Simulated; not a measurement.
Input:

Input:
```yaml
crystal:
  lattice:
    - [-1.4889008731, 1.4889008731, 1.4889008731]
    - [1.4889008731, -1.4889008731, 1.4889008731]
    - [1.4889008731, 1.4889008731, -1.4889008731]
  atoms:
    - { symbol: V, position: [0.0, 0.0, 0.0] }
kpoints:
  mp_grid: { grid: [19, 19, 19] }
  band_path:
    path:
      - [[0.0, 0.0, 0.0], [0.5, -0.5, 0.5], [0.0, 0.0, 0.5], [0.0, 0.0, 0.0], [0.25, 0.25, 0.25], [0.5, -0.5, 0.5]]  # Γ-H-N-Γ-P-H
      - [[0.25, 0.25, 0.25], [0.0, 0.0, 0.5]]  # P-N
    npoints: 18
hamiltonian:
  xc: r2scan
  dispersion: d4
  pseudopotentials: { paw: { folder: ./paw }, kind: paw }
scf:
  n_extra_bands: 8
  convergence: { dr2_threshold: 0.0000000001 }
  occupations: { method: gaussian, width: 0.1 }
checkpoint: { write: metal.run }
output:
  forces: true
  stress: true
  eigenvalues: true
  cutoff_correction: 700 eV
  dos:
    e_range: [-15.0, 12.0]
    de: 0.05
    nscf_kmesh: { grid: [29, 29, 29] }
    projected: { site_lists: { cell: [V] } }
```

Output (shortened):

```
Pseudopotential: V, paw, valence charge 13
Functional definition: r2SCAN
Crystal: 1 atoms, lattice volume = 13.203 Å³
Basis set: ecut = 500 eV, 321 PW (Γ), exchange–correlation on 80×80×80 points (64 copies of the dense FFT grid, shifted against one another)
Bands: 15, of which v1, the nominal top of the filled ones, is band 7 counted from 1 (6 counted from 0)
Symmetry: 48 space group operations
Space group: Im-3m (ITA 229), of the structure as read, at distance tolerance 2.4e-5 Å
k-points: 220 of 6859
SCF iter   1: F=—  HF=-2917.394174 eV  |F-HF|=—  |Δ(HF+E_count)|=         —  Δρ=9.18e-2  dr2=1.03e0  dr2_τ=2.96e-2  ethr=3.10e-3  ⟨swp⟩=5.0  Hψ=15114  notcnv=0
preconditioner: auto → none
SCF iter   2: F=—  HF=-2917.188919 eV  |F-HF|=—  |Δ(HF+E_count)|=   2.05e-1  Δρ=4.50e-2  dr2=1.57e-1  dr2_τ=2.65e-2  ethr=3.10e-3  ⟨swp⟩=2.6  Hψ=7686  notcnv=0  defer=545
SCF iter   3: F=—  HF=-2917.152965 eV  |F-HF|=—  |Δ(HF+E_count)|=   3.60e-2  Δρ=1.27e-2  dr2=5.61e-3  dr2_τ=9.51e-4  ethr=1.20e-3  ⟨swp⟩=2.7  Hψ=5301  notcnv=0  defer=545
SCF iter   4: F=—  HF=-2917.164541 eV  |F-HF|=—  |Δ(HF+E_count)|=   1.16e-2  Δρ=2.48e-3  dr2=7.02e-4  dr2_τ=3.35e-5  ethr=4.31e-5  ⟨swp⟩=2.0  Hψ=5451  notcnv=0  defer=541
SCF iter   5: F=—  HF=-2917.164345 eV  |F-HF|=—  |Δ(HF+E_count)|=   1.96e-4  Δρ=3.72e-4  dr2=1.38e-5  dr2_τ=9.56e-7  ethr=5.40e-6  ⟨swp⟩=2.5  Hψ=4022  notcnv=0  defer=541
SCF iter   6: F=—  HF=-2917.164339 eV  |F-HF|=—  |Δ(HF+E_count)|=   5.94e-6  Δρ=3.28e-5  dr2=7.36e-8  dr2_τ=1.67e-9  ethr=1.06e-7  ⟨swp⟩=2.6  Hψ=4008  notcnv=0  defer=541
SCF iter   7: F=—  HF=-2917.164337 eV  |F-HF|=—  |Δ(HF+E_count)|=   1.37e-6  Δρ=1.94e-6  dr2=3.83e-10  dr2_τ=9.60e-12  ethr=5.66e-10  ⟨swp⟩=2.3  Hψ=4577  notcnv=0  defer=541
SCF iter   8: F=-2917.164337 eV  HF=-2917.164337 eV  |F-HF|=3.18e-12  |Δ(HF+E_count)|=  1.58e-10  Δρ=1.70e-7  dr2=1.33e-12  dr2_τ=2.61e-13  ethr=1.00e-12  ⟨swp⟩=8.0  Hψ=12309  notcnv=0
SCF 1 converged in 8 iterations: F = -2917.164337 eV  dr2 = 1.33e-12
NSCF: frozen V_eff on 110 k-points
NSCF: frozen V_eff on 680 k-points
SCF converged after 8 iterations
Free energy (F): -2917.164337 eV
Harris-Foulkes:  -2917.164337 eV  (|F-HF|=3.18e-12)
Internal energy: -2917.156076 eV  (E = F + TS)
E sigma→0 (E₀):  -2917.160207 eV
Entropy (-TS):   -0.008261 eV (-8.261 meV/atom)
Estimated correction to a cutoff of 700 eV: -0.001889 eV
Fermi energy:    16.889076 eV
--- Per-component energies (eV) ---
  E_band       = -154.105140
  E_kinetic    = 296.003967
  E_local      = -963.430742  (includes V_loc(G=0)·N_el)
  E_nonlocal   = 81.424228
  E_hartree    = 401.631473
  E_xc         = -110.809084
  E_vxc        = -161.428148  (∫ρ·V_xc dr)
  E_paw        = -1134.560116  (= ΣΔE_a)
  E_vpaw       = -220.942538  (= ΣTr[D̂ρ^β])
  E_aug_tail   = 0.000550  (compensation charges beyond the density's cutoff)
  E_vtau       = 11.004593  (kinetic-family band-sum trace: ∫τ·v_τ [+ j·A + Jᵃ·Aᵃ] dr)
  E_ewald      = -1487.039977
  E_disp       = -0.110595  (pairwise vdW)
  E_core_change = -0.265780  (= ΣΔE_core)
  E_smearing   = -0.008261  (= −TS)
  E_closure    = 0.000000  (closes the sum)
  Σ components = -2917.164337   (vs F -2917.164337, Δ=0.00e0)
  [band-id]    e_kinetic+e_local+e_nonlocal+2·e_hartree+e_vxc+e_vpaw+e_augmentation_tail+e_vtau = -154.105144   (vs E_band -154.105140, Δ=-3.82e-6)
--- Forces (eV/Å), atoms counted from 1 ---
  atom   1  V      0.00000000     0.00000000     0.00000000
  max |Σ_I F_I| component: 0.0 eV/Å
--- Stress (GPa, compression-positive) ---
       -0.009409       0.000000       0.000000
        0.000000      -0.009409       0.000000
        0.000000       0.000000      -0.009409
  P = ⅓ Tr σ = -0.0094 GPa (-0.094 kbar)
--- Band table (eV; the first three rows and the last of 220) ---
  k-point 0: bands = ["-49.3977", "-21.4979", "-21.4979", "-21.4979", "9.7927", "17.3750", "17.3750", "17.3750", "19.6099", "19.6099", "38.4063", "38.4063", "38.4063", "45.6877", "45.6877"]
  k-point 1: bands = ["-49.3919", "-21.5263", "-21.5064", "-21.4981", "9.9127", "17.3227", "17.3635", "17.4599", "19.5480", "19.6130", "38.1820", "38.3873", "38.5061", "45.3478", "45.9720"]
  k-point 2: bands = ["-49.3748", "-21.6082", "-21.5310", "-21.4987", "10.2637", "17.1743", "17.3142", "17.7099", "19.3999", "19.6241", "37.5289", "38.2527", "38.7866", "44.7744", "46.5861"]
  k-point 219: bands = ["-49.0285", "-22.1749", "-22.1693", "-22.1693", "13.7187", "13.7203", "20.7750", "20.7750", "20.8433", "27.5122", "27.9348", "27.9348", "34.5596", "34.7200", "40.7768"]
```

Cost: around 27 core-seconds (rough) on shared cores.

Symmetry was held in the r²SCAN+D4 relaxation. No spin polarisation was allowed. The pairwise dispersion correction was not fitted to metals.

Potentials: the earlier of the program's two PAW sets. The files were generated under PBE; for other functionals the program regenerates the frozen cores, and for LDA and PBEsol the local potential too.

The program is a plane-wave DFT code.
